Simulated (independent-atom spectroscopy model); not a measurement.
Photoelectron survey of Zn₃P₂O₈

Material: Zn₃P₂O₈, density 3.839 g/cm³ (from a DFT-relaxed cell). Peak areas are calculated for a homogeneous solid (computed cross sections, dipole angular factors, TPP-2M paths, tabulated binding energies of the elements, no chemical shifts). The TPP-2M gap parameter is set to 0, which shortens the paths if the solid is an insulator. The tabulated P 2p energy lies about 5 eV above that of elemental phosphorus, near the values of phosphates. At this photon energy non-dipole terms are ignored and TPP-2M is extrapolated. Listed are full shells bound by more than 14 eV, with kinetic energy above 150 eV and area above 1 % of the strongest (a doublet is listed only if both partners pass the cuts on binding and kinetic energy, and then whole if its stronger partner passes 1 %); Auger lines and the 2s levels of N, O and F are left out, and shallow levels are bands in real solids.

Conditions: photon energy 9251.7 eV, 60° between source and analyser.

| binding energy (eV) | assignment | relative intensity |
| --- | --- | --- |
| 88.6 | Zn 3p3/2 | 7.2 |
| 91.4 | Zn 3p1/2 | 3.9 |
| 139.8 | Zn 3s | 16.2 |
| 189.3 | P 2s | 5.9 |
| 532.0 | O 1s | 25.9 |
| 1021.8 | Zn 2p3/2 | 50.5 |
| 1044.9 | Zn 2p1/2 | 27.6 |
| 1196.2 | Zn 2s | 100.0 |
| 2145.5 | P 1s | 72.3 |

Q: How do the shares of the listed intensity compare with the atomic fractions?

A: Zn: 66.4 % of the intensity, 23.1 % of the atoms; P: 25.3 % of the intensity, 15.4 % of the atoms; O: 8.4 % of the intensity, 61.5 % of the atoms. Subshell cross sections and mean free paths differ from peak to peak.
